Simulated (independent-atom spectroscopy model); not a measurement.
## Photoelectron survey of ZrH

Material: ZrH, density 5.887 g/cm³ (from a cell in the Crystallography Open Database). Simulated without chemical shifts from Dirac-Slater cross sections, dipole angular factors and TPP-2M paths; analyser transmission is flat. The TPP-2M gap parameter is set to 0, which shortens the paths if the solid is an insulator. At this photon energy non-dipole terms are ignored and TPP-2M is extrapolated. Listed are full shells bound by more than 14 eV, with kinetic energy above 150 eV and area above 1 % of the strongest (a doublet is listed only if both partners pass the cuts on binding and kinetic energy, and then whole if its stronger partner passes 1 %); Auger lines and the 2s levels of N, O and F are left out, and shallow levels are bands in real solids.

Input settings:

```yaml
task: "xps"
elements: ["Zr", "H"]
counts: [1, 1]
density: 5.887   # g/cm^3
photon_energy: 5414.7   # eV
source_analyser_angle: 54.7   # deg
valence_electrons: 5
tpp_gap_parameter: 0.0   # eV
```

Conditions: photon energy 5414.7 eV, 54.7° between source and analyser.

Peaks as binding energy (eV) (assignment, relative intensity): 27.1 (Zr 4p3/2, 2.8), 28.5 (Zr 4p1/2, 1.5), 50.6 (Zr 4s, 2.8), 178.8 (Zr 3d5/2, 4.1), 181.1 (Zr 3d3/2, 2.9), 329.8 (Zr 3p3/2, 20.1), 343.5 (Zr 3p1/2, 11.1), 430.3 (Zr 3s, 16.1), 2223.0 (Zr 2p3/2, 100.0), 2307.0 (Zr 2p1/2, 53.9), 2532.0 (Zr 2s, 56.5).

No peak is listed for H: its lines are not excited, lie outside the range or fall under the cut.
